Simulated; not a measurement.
Relaxed-ion elastic tensor of Ag$_{2}$O in space group Pn-3m (No. 224; Ag on 4c, O on 2a) in GPa (Voigt order), r²SCAN (plane waves, PAW); density 7.15 g/cm³, 17.94 Å³ per atom.

```
83.7  82.4  82.4   0.0   0.0   0.0
82.4  83.7  82.4   0.0   0.0   0.0
82.4  82.4  83.7   0.0   0.0   0.0
 0.0   0.0   0.0  -0.9   0.0   0.0
 0.0   0.0   0.0   0.0  -0.9   0.0
 0.0   0.0   0.0   0.0   0.0  -0.9
```

### Question
Is the crystal mechanically stable?

### Answer
On the edge, within the error: the smallest eigenvalue of C is -0.9 GPa.

The cell was relaxed with r²SCAN under the symmetry of its start; of distortions, only those at the zone centre were tested. The run is not spin-polarised.

Potentials: the later of the program's two PAW sets.
